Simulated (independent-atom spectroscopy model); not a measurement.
Calculated thin-foil intensities (RBEB ionisation, xraylib yields and rates) for an ideal detector. Only a fixed set of main lines is modelled (Kα, Kβ; from Sc Lℓ, Lη, Lα, Lβ1-4,6,15, Lγ1-3; from Gd Mα and Mβ, which are rough), and Siegbahn partners within 80 eV are merged at their weighted mean. Lines under 0.5 % are left out. Conditions: 80 keV beam, spectrum up to 40 keV.

Task: Which composition gives this spectrum?

```tsv
energy (keV)	relative intensity
0.743	0.60
0.851	8.0
0.868	2.2
0.957	5.2
0.984	2.1
1.098	100.0
1.125	45.5
1.193	5.6
4.453	0.57
5.031	14.3
5.489	6.3
5.497	0.94
5.593	1.4
5.851	2.3
6.327	1.1
6.610	0.56
7.472	7.1
8.265	0.96
9.243	73.5
10.263	10.3
36.026	0.68
```

In this model the signal per atom, relative to the largest, is 0.960 for the peak at 0.851, 1.00 for the peak at 1.098, 0.861 for the peak at 5.031.

A. PrGa₃Ni
B. Pr₃Ga₂Ni₄
C. Pr₂GaNi₂
D. Pr₂Ga₁₂Ni

Result: D. Assignments: 0.743 Ni Lℓ, 0.851 Ni Lα1,2, 0.868 Ni Lβ1, 0.957 Ga Lℓ, 0.984 Ga Lη, 1.098 Ga Lα1,2, 1.125 Ga Lβ1, 1.193 Ga Lβ3,4, 4.453 Pr Lℓ, 5.031 Pr Lα1,2, 5.489 Pr Lβ1, 5.497 Pr Lβ4, 5.593 Pr Lβ3, 5.851 Pr Lβ2,15, 6.327 Pr Lγ1, 6.610 Pr Lγ2,3, 7.472 Ni Kα1,2, 8.265 Ni Kβ1,3, 9.243 Ga Kα1,2, 10.263 Ga Kβ1,3, 36.026 Pr Kα1. Intensity over signal per atom gives Ni 8.0/0.960 ≈ 8.3, Ga 100.0/1.00 ≈ 100, Pr 14.3/0.861 ≈ 17, in the ratio 1 : 12 : 2.
